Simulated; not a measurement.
A run. Input:

Input:
```yaml
crystal:
  lattice:
    - [7.8071428389, 5.5144096248, 0.0]
    - [-7.8071428389, 5.5144096248, 0.0]
    - [-7.7958497383, 0.0, 7.8072977297]
  atoms:
    - { symbol: Ga, position: [0.2486804205, 0.2486804205, 0.0] }
    - { symbol: Ge, position: [0.2489488014, 0.2489488014, 0.5] }
    - { symbol: Ge, position: [0.7511321763, 0.7511321763, 0.0] }
    - { symbol: Ge, position: [0.7510404122, 0.7510404122, 0.5] }
    - { symbol: Ge, position: [0.4989366161, 0.5007842449, 0.7492630659] }
    - { symbol: Ge, position: [0.5007842449, 0.4989366161, 0.2507369341] }
    - { symbol: Si, position: [0.7528480921, 0.4969955904, 0.0040624551] }
    - { symbol: Si, position: [0.7542348902, 0.4969218093, 0.504650928] }
    - { symbol: Si, position: [0.2496916784, 0.9975725552, 0.9991918813] }
    - { symbol: Si, position: [0.2494312105, 0.998027488, 0.4981398857] }
    - { symbol: Si, position: [0.0010550822, 0.9991281986, 0.7510085514] }
    - { symbol: Si, position: [0.9991281986, 0.0010550822, 0.2489914486] }
    - { symbol: Si, position: [0.502402958, 0.2459491871, 0.2519233274] }
    - { symbol: Si, position: [0.5022889865, 0.2464320629, 0.7526139287] }
    - { symbol: Si, position: [0.0028742301, 0.7514850765, 0.2524411769] }
    - { symbol: Si, position: [0.002841783, 0.7500277448, 0.753252401] }
    - { symbol: Si, position: [0.499158193, 0.9989229448, 0.0000194391] }
    - { symbol: Si, position: [0.5011884976, 0.0008411857, 0.5002449627] }
    - { symbol: Si, position: [0.9989229448, 0.499158193, 0.9999805609] }
    - { symbol: Si, position: [0.0008411857, 0.5011884976, 0.4997550373] }
    - { symbol: Si, position: [0.998027488, 0.2494312105, 0.5018601143] }
    - { symbol: Si, position: [0.9975725552, 0.2496916784, 0.0008081187] }
    - { symbol: Si, position: [0.4969218093, 0.7542348902, 0.495349072] }
    - { symbol: Si, position: [0.4969955904, 0.7528480921, 0.9959375449] }
    - { symbol: Si, position: [0.7515777071, 0.2486493433, 0.2524655336] }
    - { symbol: Si, position: [0.7511552888, 0.2487755446, 0.7521570443] }
    - { symbol: Si, position: [0.2487755446, 0.7511552888, 0.2478429557] }
    - { symbol: Si, position: [0.2486493433, 0.7515777071, 0.7475344664] }
    - { symbol: Si, position: [0.7500277448, 0.002841783, 0.246747599] }
    - { symbol: Si, position: [0.7514850765, 0.0028742301, 0.7475588231] }
    - { symbol: Si, position: [0.2464320629, 0.5022889865, 0.2473860713] }
    - { symbol: Si, position: [0.2459491871, 0.502402958, 0.7480766726] }
kpoints:
  mp_grid: { grid: [6, 6, 6] }
basis: { xc_grid: 2 }
hamiltonian:
  xc: pbe
  pseudopotentials: { kind: paw }
scf:
  occupations: { method: gaussian, width: 0.05 }
relax:
  f_tol: 0.002
  max_steps: 60
  cell: { stress_tol: 0.008 }
output: { eigenvalues: true }
```

Output (shortened):

```
Pseudopotential: Ga, paw, valence charge 13
Pseudopotential: Ge, paw, valence charge 14
Pseudopotential: Si, paw, valence charge 4
Functional definition: PBE
Crystal: 32 atoms, lattice volume = 672.236 Å³
Basis set: ecut = 420 eV, 13091 PW (Γ), exchange–correlation on 128×128×150 points (8 copies of the dense FFT grid, shifted against one another)
Bands: 126, of which v1, the nominal top of the filled ones, is band 94 counted from 1 (93 counted from 0)
Symmetry: 2 space group operations
Space group: C2 (ITA 5), of the structure as read, at distance tolerance 8.8e-5 Å
k-points: 68 of 216 (time reversal used)
SCF 1 converged in 9 iterations: F = -41788.040758 eV  dr2 = 6.85e-8
relax step   1: F+E_penalty+E_count = -41788.04075784 eV  Δ(F+E_penalty+E_count) = +0.000e0 eV  max|allowed force component| = 1.473e-2 eV/Å  Δτ_max = 0.0000 Å  P = +0.008 GPa  Ω = 672.236 Å³  (9 SCF iters, dr2 threshold 1.00e-7 eV, accepted)
Crystal: 32 atoms, lattice volume = 672.300 Å³
Basis set: ecut = 420 eV, 13099 PW (Γ), exchange–correlation on 128×128×150 points (8 copies of the dense FFT grid, shifted against one another)
SCF 2 converged in 5 iterations: F = -41788.040857 eV  dr2 = 9.94e-9
relax step   2: F+E_penalty+E_count = -41788.04085666 eV  Δ(F+E_penalty+E_count) = -9.882e-5 eV  max|allowed force component| = 3.644e-3 eV/Å  Δτ_max = 0.0017 Å  P = +0.001 GPa  Ω = 672.300 Å³  energy of the carried Pulay correction = -8.941e-6 eV  (5 SCF …
Crystal: 32 atoms, lattice volume = 672.312 Å³
Basis set: ecut = 420 eV, 13095 PW (Γ), exchange–correlation on 128×128×150 points (8 copies of the dense FFT grid, shifted against one another)
SCF 3 converged in 6 iterations: F = -41788.040868 eV  dr2 = 2.88e-10
relax step   3: F+E_penalty+E_count = -41788.04086760 eV  Δ(F+E_penalty+E_count) = -1.094e-5 eV  max|allowed force component| = 8.412e-4 eV/Å  Δτ_max = 0.0006 Å  P = -0.001 GPa  Ω = 672.312 Å³  energy of the carried Pulay correction = -1.067e-5 eV  (6 SCF …
Crystal: 32 atoms, lattice volume = 672.312 Å³
SCF 4 converged in 7 iterations: F = -41788.040877 eV  dr2 = 4.13e-12
relax step   4: F+E_penalty+E_count = -41788.04087674 eV  Δ(F+E_penalty+E_count) = -9.141e-6 eV  max|allowed force component| = 8.413e-4 eV/Å  Δτ_max = 0.0000 Å  P = -0.001 GPa  Ω = 672.312 Å³  stress off target by 2.69e-3 GPa  SCF on the basis re-selected at …
SCF converged after 7 iterations
Stability not checked: this state was not tested for a lower state beside it, because too few of the mixer's solves of this state at the end of the SCF gave a …
Free energy (F): -41788.040877 eV
Harris-Foulkes:  -41788.040877 eV  (|F-HF|=7.28e-12)
Internal energy: -41788.029025 eV  (E = F + TS)
E sigma→0 (E₀):  -41788.034951 eV
Entropy (-TS):   -0.011852 eV (-0.370 meV/atom)
Fermi energy:    6.146795 eV
--- Per-component energies (eV) ---
  E_band       = -799.133468
  E_kinetic    = 1709.189233
  E_local      = -18241.326482  (includes V_loc(G=0)·N_el)
  E_nonlocal   = 3188.933693
  E_hartree    = 8086.115853
  E_xc         = -1876.773652
  E_vxc        = -1589.693491  (∫ρ·V_xc dr)
  E_paw        = -25418.348537  (= ΣΔE_a)
  E_vpaw       = -2038.469620  (= ΣTr[D̂ρ^β])
  E_aug_tail   = 0.001489  (compensation charges beyond the density's cutoff)
  E_ewald      = -9235.820620
  E_smearing   = -0.011852  (= −TS)
  E_closure    = 0.000000  (closes the sum)
  Σ components = -41788.040877   (vs F -41788.040877, Δ=0.00e0)
--- Forces (eV/Å), atoms counted from 1 ---
  atom   1  Ga     0.00000000     0.00041992     0.00000000
  atom   2  Ge     0.00000000    -0.00032275     0.00000000
  atom   3  Ge     0.00000000     0.00050338     0.00000000
  atom   4  Ge     0.00000000     0.00028614     0.00000000
  atom   5  Ge     0.00032087     0.00008306     0.00017831
  atom   6  Ge    -0.00032087     0.00008306    -0.00017831
  atom   7  Si    -0.00001838    -0.00020225    -0.00080506
  atom   8  Si    -0.00014874    -0.00051603    -0.00084133
  atom   9  Si     0.00009104     0.00014314     0.00061236
  atom  10  Si    -0.00060016    -0.00017194     0.00013333
  atom  11  Si    -0.00053708     0.00017125    -0.00030321
  atom  12  Si     0.00053708     0.00017125     0.00030321
  atom  13  Si     0.00014579    -0.00062370    -0.00018749
  atom  14  Si    -0.00032352     0.00029690    -0.00056110
  atom  15  Si    -0.00020730    -0.00060745    -0.00027157
  atom  16  Si    -0.00008973    -0.00005732    -0.00023932
  atom  17  Si    -0.00020553    -0.00013538    -0.00007060
  atom  18  Si    -0.00008485     0.00067978    -0.00030645
  atom  19  Si     0.00020553    -0.00013538     0.00007060
  atom  20  Si     0.00008485     0.00067978     0.00030645
  atom  21  Si     0.00060016    -0.00017194    -0.00013333
  atom  22  Si    -0.00009104     0.00014314    -0.00061236
  atom  23  Si     0.00014874    -0.00051603     0.00084133
  atom  24  Si     0.00001838    -0.00020225     0.00080506
  atom  25  Si    -0.00029594     0.00015328     0.00025795
  atom  26  Si     0.00004021     0.00034332     0.00045813
  atom  27  Si    -0.00004021     0.00034332    -0.00045813
  atom  28  Si     0.00029594     0.00015328    -0.00025795
  atom  29  Si     0.00008973    -0.00005732     0.00023932
  atom  30  Si     0.00020730    -0.00060745     0.00027157
  atom  31  Si     0.00032352     0.00029690     0.00056110
  atom  32  Si    -0.00014579    -0.00062370     0.00018749
  max |Σ_I F_I| component: 1.94e-8 eV/Å
--- Stress (GPa, compression-positive) ---
       -0.000875       0.000000      -0.001718
        0.000000      -0.000081       0.000000
       -0.001718       0.000000      -0.001056
  P = ⅓ Tr σ = -0.0007 GPa (-0.007 kbar)
--- Band table (eV; the first three rows and the last of 68) ---
  k-point 0: bands = ["-17.8169", "-17.8155", "-17.8124", "-17.8123", "-17.8109", "-17.8105", "-17.8087", "-17.8066", "-17.8065", "-17.7958", "-17.7933", "-17.7931", "-17.7930", "-17.7924", "-17.7922", "-17.7909", "-17.7906", "-17.7876", "-17.7871", …
  k-point 1: bands = ["-17.8168", "-17.8155", "-17.8124", "-17.8123", "-17.8108", "-17.8106", "-17.8087", "-17.8066", "-17.8065", "-17.7958", "-17.7933", "-17.7931", "-17.7930", "-17.7924", "-17.7922", "-17.7910", "-17.7906", "-17.7875", "-17.7871", …
  k-point 2: bands = ["-17.8167", "-17.8156", "-17.8124", "-17.8123", "-17.8108", "-17.8106", "-17.8086", "-17.8066", "-17.8065", "-17.7958", "-17.7933", "-17.7931", "-17.7930", "-17.7924", "-17.7922", "-17.7910", "-17.7906", "-17.7873", "-17.7871", …
  k-point 67: bands = ["-17.8167", "-17.8157", "-17.8124", "-17.8123", "-17.8108", "-17.8107", "-17.8086", "-17.8066", "-17.8065", "-17.7958", "-17.7933", "-17.7931", "-17.7930", "-17.7924", "-17.7922", "-17.7910", "-17.7906", "-17.7872", "-17.7870", …
--- Relaxed structure (3 steps of the walk, 3 accepted, 1 SCFs on fresh bases) ---
  F+E_penalty+E_count = -41788.04087674 eV   max|allowed force component| = 8.413e-4 eV/Å   (the final SCF, on the basis selected at the relaxed cell)
  cell:  # Å, volume = 672.3118 Å³
    - [7.807910976388659, 5.514102551676277, -0.00017142884171581667]
    - [-7.807910976388659, 5.514102551676277, 0.00017142884171581684]
    - [-7.796788196913844, 1.5900721117429895e-19, 7.808013834516993]
  atoms:
    - { symbol: Ga, position: [0.24872755778097072, 0.24872755778097072, 0.0] }
    - { symbol: Ge, position: [0.24896757241014927, 0.24896757241014927, 0.5000000000000001] }
    - { symbol: Ge, position: [0.7510815238749837, 0.7510815238749837, 0.0] }
    - { symbol: Ge, position: [0.7509472896078715, 0.7509472896078715, 0.5000000000000001] }
    - { symbol: Ge, position: [0.498901093686062, 0.5006531000061811, 0.749374096665769] }
    - { symbol: Ge, position: [0.5006531000061812, 0.49890109368606195, 0.2506259033342313] }
    - { symbol: Si, position: [0.7528138599586253, 0.49697416023526386, 0.004150001427243498] }
    - { symbol: Si, position: [0.7542848191843028, 0.49683209661813327, 0.5046979664775002] }
    - { symbol: Si, position: [0.24983418189735096, 0.9974612812884942, 0.9992344126362828] }
    - { symbol: Si, position: [0.24945595974086499, 0.9981139649792891, 0.4980315776338735] }
    - { symbol: Si, position: [0.0010341216051548696, 0.9992083423316889, 0.750994587026895] }
    - { symbol: Si, position: [0.9992083423316888, 0.001034121605154939, 0.24900541297310527] }
    - { symbol: Si, position: [0.5025683876811401, 0.2457031390336967, 0.25208227587772924] }
    - { symbol: Si, position: [0.5022518103239797, 0.24635832406734837, 0.7526286337552256] }
    - { symbol: Si, position: [0.0028767036965874626, 0.7516053270381563, 0.2523134683481519] }
    - { symbol: Si, position: [0.002864310981078977, 0.7500645585372427, 0.7532776668491596] }
    - { symbol: Si, position: [0.49921195915285055, 0.9988112731085346, 1.6648162513572553e-5] }
    - { symbol: Si, position: [0.5013392218272928, 0.000819005334261852, 0.5003503995219066] }
    - { symbol: Si, position: [0.9988112731085346, 0.4992119591528505, 0.9999833518374865] }
    - { symbol: Si, position: [0.0008190053342618797, 0.5013392218272928, 0.4996496004780936] }
    - { symbol: Si, position: [0.9981139649792891, 0.2494559597408651, 0.5019684223661267] }
    - { symbol: Si, position: [0.9974612812884941, 0.2498341818973511, 0.0007655873637174287] }
    - { symbol: Si, position: [0.4968320966181332, 0.7542848191843028, 0.4953020335225] }
    - { symbol: Si, position: [0.4969741602352639, 0.7528138599586254, 0.9958499985727567] }
    - { symbol: Si, position: [0.7516916619468201, 0.2486030294148403, 0.25256960089072633] }
    - { symbol: Si, position: [0.7511314079248194, 0.2488089548259646, 0.7521548117980512] }
    - { symbol: Si, position: [0.2488089548259646, 0.7511314079248194, 0.24784518820194898] }
    - { symbol: Si, position: [0.24860302941484014, 0.7516916619468201, 0.7474303991092738] }
    - { symbol: Si, position: [0.7500645585372427, 0.0028643109810790046, 0.24672233315084077] }
    - { symbol: Si, position: [0.7516053270381562, 0.0028767036965874904, 0.7476865316518484] }
    - { symbol: Si, position: [0.2463583240673482, 0.5022518103239798, 0.24737136624477465] }
    - { symbol: Si, position: [0.24570313903369673, 0.50256838768114, 0.7479177241222711] }
  device         0  17.50 GiB
```

The start of the workflow was typed in or built on a structure type; neither database checked (COD, Materials Project) lists it. Whether it is the stable phase at ambient conditions was not checked. The cell was relaxed with PBE under the symmetry of its start; its stability against distortions is not shown here. Scalar-relativistic: spin–orbit coupling is off unless named, which matters more the heavier the elements.

Potentials: the later of the program's two PAW sets.

The program is a plane-wave DFT code.
